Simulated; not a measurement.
C6H:
```
C6H
1.0
    2.52704     0.00000     0.00000
   -1.26352     2.18848     0.00000
    0.00000     0.00000    52.00000
C H
12 2
Direct
  0.00000   0.00000   0.39633
  0.33333   0.66667   0.40571
  0.33333   0.66667   0.43558
  0.66667   0.33333   0.44547
  0.66667   0.33333   0.47522
  0.00000   0.00000   0.48513
  0.00000   0.00000   0.51487
  0.33333   0.66667   0.52478
  0.33333   0.66667   0.55453
  0.66667   0.33333   0.56442
  0.66667   0.33333   0.59429
  0.00000   0.00000   0.60367
  0.00000   0.00000   0.37500
  0.00000   0.00000   0.62500
```
Free-standing layer in the xy plane with vacuum along z and no interaction between images.

Relaxed with PBE. Special points in fractions of this cell's reciprocal vectors: Γ (0.000, 0.000, 0.000); M (0.500, 0.000, 0.000); K (0.333, 0.333, 0.000).

Question: List the band energies nearest the valence-band maximum at these points for PBE in a plane-wave PAW code.

Answer: In eV from the valence-band maximum; about four levels below and three above (degenerate sets whole), none deeper than 8.9 eV; … stands for higher levels left out; points with the same levels are listed once.

```tsv
k	below	above
Γ	-0.52 -0.52 0.00 0.00	2.70 2.76 …
M	-3.79 -3.43 -2.89 -2.82	…
K	-5.16 -4.74 -4.74 -4.61	…
```

Space group P-3m1 (diamond (111) sheet of 6 bilayers). The layer was typed in or built on a layer type; whether it exists free-standing was not checked. The cell was relaxed with PBE under the symmetry of its start; its stability against distortions is not shown here.

Potentials: the later of the program's two PAW sets.
